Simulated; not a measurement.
A geometry of ScF3 away from equilibrium: step 2 of the relaxation of a generated cell, ScF3 built in the AFLOW prototype AB3_hP8_182_c_g (as in Fe3C). Calculation: PBEsol (plane waves to 420 eV, PAW, scalar-relativistic). Γ-centred k-mesh 5×5×5 on the run's cell (coarser than for final values), Fermi–Dirac smearing 0.05 eV. The plane waves were selected for a different cell earlier on the path.

```xyz
8
Lattice="5.3212 0.0000 0.0000 -2.6606 4.6083 0.0000 0.0000 0.0000 4.7329" Properties=species:S:1:pos:R:3 pbc="T T T"
F      1.8763     0.0000     0.0000
F      0.9381     1.6249     2.3664
F     -0.9381     1.6249     0.0000
F      3.4449     0.0000     2.3664
F      1.7225     2.9834     0.0000
F     -1.7225     2.9834     2.3664
Sc     0.0000     3.0722     1.1832
Sc     2.6606     1.5361     3.5497
```

Problem. Give the Cartesian forces on all atoms (eV/Å).

Solution. 
```json
[
 {"atom": "F1", "Fx": "0.79", "Fy": "0.00", "Fz": "0.00"},
 {"atom": "F2", "Fx": "0.40", "Fy": "0.69", "Fz": "0.00"},
 {"atom": "F3", "Fx": "-0.40", "Fy": "0.69", "Fz": "0.00"},
 {"atom": "F4", "Fx": "-0.79", "Fy": "0.00", "Fz": "0.00"},
 {"atom": "F5", "Fx": "-0.40", "Fy": "-0.69", "Fz": "0.00"},
 {"atom": "F6", "Fx": "0.40", "Fy": "-0.69", "Fz": "0.00"},
 {"atom": "Sc7", "Fx": "0.00", "Fy": "0.00", "Fz": "0.00"},
 {"atom": "Sc8", "Fx": "0.00", "Fy": "0.00", "Fz": "0.00"}
]
```

The path ends in P6₃22 (No. 182) (AFLOW prototype AB3_hP8_182_c_g (as in Fe3C)). No spin polarisation in the result.

The run could not lose the symmetry of its start, so the end can be a saddle point.

The end of the path is a generated cell of ScF3: the first start was made by placing the elements on the sites of a structure type, and the end was not matched to a known phase here, so it may be hypothetical.
